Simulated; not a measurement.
With r²SCAN (plane waves, PAW), Ti in the hexagonal phase (P6/mmm; Ti on 1a, Ti on 2d) relaxes to a = 4.568 Å, c = 2.824 Å.

Electronic character: metallic (no gap).

This is a known high-pressure phase of the composition, computed here at zero pressure and temperature. The cell was relaxed with r²SCAN under the symmetry of its start; its stability against distortions is not shown here. The run is not spin-polarised. Axis ratios of metals converge slowly with the k-mesh, so a and c are less sure than the volume.

Potentials: the later of the program's two PAW sets.
